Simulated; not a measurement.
A starting guess for ZnSnP$_{2}$:

```
CELL_PARAMETERS angstrom
     -2.79143     2.79143     5.50105
      2.79143    -2.79143     5.50105
      2.79143     2.79143    -5.50105
ATOMIC_POSITIONS crystal
  Zn 0.75000 0.25000 0.50000
  Zn 0.00000 0.00000 0.00000
  Sn 0.25000 0.75000 0.50000
  Sn 0.50000 0.50000 0.00000
  P  0.13240 0.12500 0.50740
  P  0.61760 0.62500 0.49260
  P  0.37500 0.86760 0.99260
  P  0.87500 0.38240 0.00740
```

### Question
What pressure and largest force component does LDA (plane waves, PAW) find here?

### Answer
4.1 GPa and 2.19 eV/Å.

### Question
Cell and atoms are relaxed under the start's symmetry. What changes?

### Answer
The volume grows by 1.2 % and the energy changes by -102 meV/atom; space group I-42d. Structure at the end of this relaxation, on a 6×6×6 k-mesh:
```
CELL_PARAMETERS angstrom
     -2.78542     2.78542     5.59259
      2.78542    -2.78542     5.59259
      2.78542     2.78542    -5.59259
ATOMIC_POSITIONS crystal
  Zn 0.75000 0.25000 0.50000
  Zn 0.00000 0.00000 0.00000
  Sn 0.25000 0.75000 0.50000
  Sn 0.50000 0.50000 0.00000
  P  0.09909 0.12500 0.47409
  P  0.65091 0.62500 0.52591
  P  0.37500 0.90091 0.02591
  P  0.87500 0.34909 0.97409
```

The LDA relaxation kept the symmetry of its start. Scalar-relativistic: spin–orbit coupling is off unless named, which matters more the heavier the elements.

Potentials: the later of the program's two PAW sets.
